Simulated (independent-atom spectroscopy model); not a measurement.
Model calculation of the refractive index n = 1 − δ + i β from Henke atomic scattering factors, independent atoms; the tables cover 30 eV to 30 keV.

The intended calculation: SmZnSi, density 6.567 g/cm³, photon energy 6930.3 eV.

Task: This was typed. What does the program do?

```yaml
formula: SmZnSi
density: 6.567   # g/cm3
photon_energy: 12   # eV
```

Result: It refuses the input: photon energy outside the tables. The typed 12 eV is below 30 eV. The sound input gives δ = 2.193e-05 and β = 2.833e-06.
